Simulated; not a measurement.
# SiO$_{2}$ with S: from mixing energies to a miscibility estimate

The calculation used an electronic-structure code, DFT r2SCAN, scalar-relativistic, plane waves, PAW. Run with 500 eV cutoff, 4×4×4 k-mesh, Gaussian smearing of 0.02 eV, no spin polarisation.

Reference structure (relaxed):

```xyz
12
Lattice="4.9488 0.0000 0.0000 0.0000 4.9488 0.0000 0.0000 0.0000 7.3179" Properties=species:S:1:pos:R:3 pbc="T T T"
Si    2.4744    2.4744    3.6589
Si    0.0000    0.0000    0.0000
Si    0.0000    2.4744    1.8295
Si    2.4744    0.0000    5.4884
O     0.4823    1.2372    0.9147
O     2.9567    3.7116    4.5737
O     1.2372    2.9567    2.7442
O     3.7116    0.4823    6.4031
O     3.7116    1.9921    2.7442
O     1.2372    4.4665    6.4031
O     4.4665    3.7116    0.9147
O     1.9921    1.2372    4.5737
```

S takes some of the 8 O sites (atoms counted from 1 above); cell and atoms relax within the symmetry of each ordered start. Mixing energies are taken at zero smearing, per mixed site, over the two end members in this structure (I-42d (122); 14.93 and 22.40 Å³/atom), which needn't be the usual structure of either.

The lowest cell of each fraction:

| x(S) | sites with S | ΔH (meV/site) |
| --- | --- | --- |
| 0.250 | 8 10 | 104.1 |
| 0.500 | 5 10 11 12 | 136.7 |
| 0.750 | 5 7 9 10 11 12 | 107.0 |
| 0.875 | 5 6 7 8 9 10 12 | 64.9 |

Q: Read these as a regular solution, ΔH = Ω x(1 − x). What Ω does each fraction give, and does one Ω describe them?

A:
```tsv
x(S)	x(1 − x)	Ω (meV)	ideal entropy (k_B/site)
0.250	0.1875	555	0.562
0.500	0.2500	547	0.693
0.750	0.1875	570	0.562
0.875	0.1094	593	0.377
```

A least-squares fit gives Ω = 558 meV. The values lie close, so the parabola is a fair summary.

Q: What does that say about mixing at finite temperature?

A: Ω > 0 means a miscibility gap at low temperature. With ideal entropy the free energy Ωx(1 − x) + k_BT[x ln x + (1 − x) ln(1 − x)] loses its double well at T_c = Ω/2k_B = 3240 K. At 1000 K the spinodal, x(1 − x) = k_BT/2Ω, lies at x = 0.08 and 0.92. The end members differ by 14.5 % in mean lattice spacing, so strain energy is a likely large part of Ω. The estimate takes small ordered cells for a random alloy and leaves out vibrations, short-range order, melting and other structures, so it gives a scale, not a phase diagram.

3 further runs of this set didn't finish or converge.

Cost: 7 runs of about 61 core-minutes in all, on Arm Neoverse V1 (shared hosts).